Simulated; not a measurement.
Computed with DFT PBE, scalar-relativistic, plane waves, PAW. All cells share a 420 eV cutoff and Γ-centred k meshes spaced about 0.3 Å⁻¹ or finer (0.25 for metals, 2π included). No spin polarisation.

A search for NaOs relaxed 29 candidates briefly (structure types from databases with the species swapped and random cells on Wyckoff sites, of up to 8 atoms) and refined the best few, then tested the leader with random kicks and phonons.

The zero of energy is the elements' standard structures at the same level; no fitted shifts are applied.

Question: What did the search find?

Answer: Space group P2_1/m (No. 11), monoclinic, a = 5.272 Å, b = 4.044 Å, c = 9.372 Å, β = 90.1°. Around Na on its first site lie 1 Os at 2.97 Å, 4 Os at 3.20–3.23 Å and 4 Na at 3.37–3.40 Å; Na on its second site is surrounded by 2 Os at 3.05–3.08 Å and 4 Na at 3.37–3.40 Å; around Os on its first site lie 6 Os at 2.55–2.64 Å and 4 Na at 2.97–3.20 Å; around Os on its second site lie 6 Os at 2.54–2.64 Å and 3 Na at 3.08–3.23 Å. It came from a random cell (Pmmn), after a further fall when its atoms were moved at random. Its energy over the elements is +0.46 eV/atom, and it has no gap on the mesh. Its phonons show no mode under −5 cm⁻¹ on the q points computed, but dip to 28i cm⁻¹ between them, so its stability is open. With its atoms moved at random it came back.

```yaml
crystal:
  lattice:
    - [5.27182, 0.00000, 0.00000]
    - [0.00000, 4.04351, 0.00000]
    - [-0.01600, 0.00000, 9.37175]
  atoms:
    - { symbol: Na, position: [0.62442, 0.25000, 0.72934] }
    - { symbol: Na, position: [0.12093, 0.75000, 0.66084] }
    - { symbol: Na, position: [0.87907, 0.25000, 0.33916] }
    - { symbol: Na, position: [0.37558, 0.75000, 0.27066] }
    - { symbol: Os, position: [0.62504, 0.25000, 0.04678] }
    - { symbol: Os, position: [0.12561, 0.25000, 0.04164] }
    - { symbol: Os, position: [0.37496, 0.75000, 0.95322] }
    - { symbol: Os, position: [0.87439, 0.75000, 0.95836] }
```

It is the lowest found for this formula, but the separate elements lie lower; larger cells weren't tried. These runs have no spin–orbit coupling, which can matter for Os. The runs of the search kept here took about 140 CPU minutes on Intel(R) Xeon(R) 6975P-C (Granite Rapids), a shared host. Some candidate types were left out of the draw beforehand, so a known form may be missing.
